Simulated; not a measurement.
A relaxation computed with an electronic-structure code, from input to last step.

```yaml
crystal:
  lattice:
    - [1.7718537454, -3.0689407105, 0.0]
    - [0.0, 0.0, 5.8438499838]
    - [-5.315561236, -3.0689407106, 0.0]
  atoms:
    - { symbol: Al, position: [0.5, 0.500221035, 0.1666666667] }
    - { symbol: Al, position: [0.0, 0.500221035, 0.6666666667] }
    - { symbol: B, position: [1.0, 0.000221035, 0.3333333333] }
    - { symbol: B, position: [0.5, 0.000221035, 0.8333333333] }
    - { symbol: P, position: [0.5, 0.874778965, 0.1666666667] }
    - { symbol: P, position: [0.0, 0.874778965, 0.6666666667] }
    - { symbol: P, position: [1.0, 0.374778965, 0.3333333333] }
    - { symbol: P, position: [0.5, 0.374778965, 0.8333333333] }
basis:
  ecutwfc: 420
kpoints:
  mp_grid: { grid: [8, 6, 6] }
hamiltonian:
  xc: pbe
scf:
  occupations: { method: gaussian, width: 0.02 }
output:
  forces: true
  stress: true
  eigenvalues: true
relax:
  adjacent_minimum: "off"
  f_tol: 0.015
  max_steps: 60
  cell: { stress_tol: 0.15 }
```

```bash
dft run input.yaml --threads 1 --pin off --max-ram 2560MiB --backend cpu --events-out ev --progress --plain --runs-dir out
```

Level of theory: DFT PBE, scalar-relativistic, plane waves, PAW.

Of 6 frames 6 are shown, positions in Å and forces in eV/Å; the SCF threshold varies from step to step. Steps run on the plane waves of an earlier cell, with a Pulay correction in the pressure. The basis is chosen afresh for the last frame, the zero of the energies, and at times for earlier ones too; energy and pressure step there, also at an unchanged geometry.

```xyz
8
Lattice="1.7719 -3.0689 0.0000 0.0000 0.0000 5.8438 -5.3156 -3.0689 0.0000" Properties=species:S:1:pos:R:3:forces:R:3 pbc="T T T" step=1 free_energy_over_end_meV_per_atom=200.17 pressure_GPa=7.22
Al    0.0000   -2.0460    2.9232   -0.0004   -0.0002   -0.3014
Al   -3.5437   -2.0460    2.9232   -0.0004   -0.0002   -0.3014
B     0.0000   -4.0919    0.0013    0.0005    0.0003    0.1591
B    -3.5437   -4.0919    0.0013    0.0005    0.0003    0.1591
P     0.0000   -2.0460    5.1121   -0.0006   -0.0003    3.9028
P    -3.5437   -2.0460    5.1121   -0.0006   -0.0003    3.9028
P     0.0000   -4.0919    2.1902    0.0004    0.0003   -3.7606
P    -3.5437   -4.0919    2.1902    0.0004    0.0003   -3.7606
8
Lattice="1.7913 -3.1027 0.0000 0.0000 0.0000 5.7678 -5.3724 -3.1018 0.0001" Properties=species:S:1:pos:R:3:forces:R:3 pbc="T T T" step=2 free_energy_over_end_meV_per_atom=42.23 pressure_GPa=1.50
Al    0.0001   -2.0684    2.9064   -0.0004   -0.0002    0.0822
Al   -3.5818   -2.0679    2.9065   -0.0004   -0.0002    0.0822
B     0.0007   -4.1366   -0.0428   -0.0020   -0.0012    1.2920
B    -3.5812   -4.1361   -0.0428   -0.0020   -0.0012    1.2920
P     0.0001   -2.0684    5.2382    0.0016    0.0009   -0.6873
P    -3.5818   -2.0680    5.2383    0.0016    0.0009   -0.6873
P     0.0006   -4.1366    1.9919    0.0008    0.0005   -0.6868
P    -3.5813   -4.1361    1.9919    0.0008    0.0005   -0.6868
8
Lattice="1.7531 -3.0364 0.0000 0.0000 0.0000 6.0531 -5.2581 -3.0358 0.0000" Properties=species:S:1:pos:R:3:forces:R:3 pbc="T T T" step=3 free_energy_over_end_meV_per_atom=5.41 pressure_GPa=-0.72
Al    0.0001   -2.0242    3.0947   -0.0003   -0.0002   -0.6103
Al   -3.5055   -2.0239    3.0947   -0.0003   -0.0002   -0.6103
B     0.0005   -4.0483    0.0094   -0.0009   -0.0005    0.4250
B    -3.5051   -4.0480    0.0094   -0.0009   -0.0005    0.4250
P     0.0001   -2.0242    5.4725    0.0008    0.0005   -0.1503
P    -3.5055   -2.0239    5.4725    0.0008    0.0005   -0.1503
P     0.0005   -4.0483    2.0163    0.0004    0.0002    0.3355
P    -3.5051   -4.0480    2.0163    0.0004    0.0002    0.3355
8
Lattice="1.7611 -3.0504 0.0000 0.0000 0.0000 6.0231 -5.2822 -3.0497 0.0001" Properties=species:S:1:pos:R:3:forces:R:3 pbc="T T T" step=4 free_energy_over_end_meV_per_atom=0.35 pressure_GPa=-0.20
Al    0.0001   -2.0335    3.0443   -0.0001   -0.0001    0.0162
Al   -3.5216   -2.0332    3.0443   -0.0001   -0.0001    0.0162
B     0.0004   -4.0669    0.0321   -0.0003   -0.0002    0.0699
B    -3.5213   -4.0666    0.0321   -0.0003   -0.0002    0.0699
P     0.0001   -2.0335    5.4328    0.0002    0.0001    0.0564
P    -3.5216   -2.0332    5.4328    0.0002    0.0001    0.0564
P     0.0005   -4.0669    2.0313    0.0002    0.0001   -0.1425
P    -3.5212   -4.0666    2.0313    0.0002    0.0001   -0.1425
8
Lattice="1.7610 -3.0501 0.0000 0.0000 0.0000 6.0185 -5.2817 -3.0494 0.0001" Properties=species:S:1:pos:R:3:forces:R:3 pbc="T T T" step=5 free_energy_over_end_meV_per_atom=0.17 pressure_GPa=-0.11
Al    0.0001   -2.0333    3.0421    0.0000    0.0000   -0.0027
Al   -3.5212   -2.0330    3.0422    0.0000    0.0000   -0.0027
B     0.0004   -4.0666    0.0343    0.0000    0.0000    0.0060
B    -3.5209   -4.0662    0.0343    0.0000    0.0000    0.0060
P     0.0001   -2.0333    5.4319    0.0000    0.0000    0.0006
P    -3.5212   -2.0330    5.4319    0.0000    0.0000    0.0006
P     0.0005   -4.0665    2.0241    0.0000    0.0000   -0.0040
P    -3.5208   -4.0661    2.0241    0.0000    0.0000   -0.0040
8
Lattice="1.7610 -3.0501 0.0000 0.0000 0.0000 6.0185 -5.2817 -3.0494 0.0001" Properties=species:S:1:pos:R:3:forces:R:3 pbc="T T T" step=6 free_energy_over_end_meV_per_atom=0.00 pressure_GPa=-0.10
Al    0.0001   -2.0333    3.0421    0.0000    0.0000   -0.0026
Al   -3.5212   -2.0330    3.0422    0.0000    0.0000   -0.0026
B     0.0004   -4.0666    0.0343    0.0000    0.0000    0.0068
B    -3.5209   -4.0662    0.0343    0.0000    0.0000    0.0068
P     0.0001   -2.0333    5.4319    0.0000    0.0000    0.0005
P    -3.5212   -2.0330    5.4319    0.0000    0.0000    0.0005
P     0.0005   -4.0665    2.0241    0.0000    0.0000   -0.0047
P    -3.5208   -4.0661    2.0241    0.0000    0.0000   -0.0047
```

The run took 5.9 min on 1 thread of AMD EPYC 7R43 64-Core Processor (Zen 3), on a shared host, peak memory 0.59 GiB.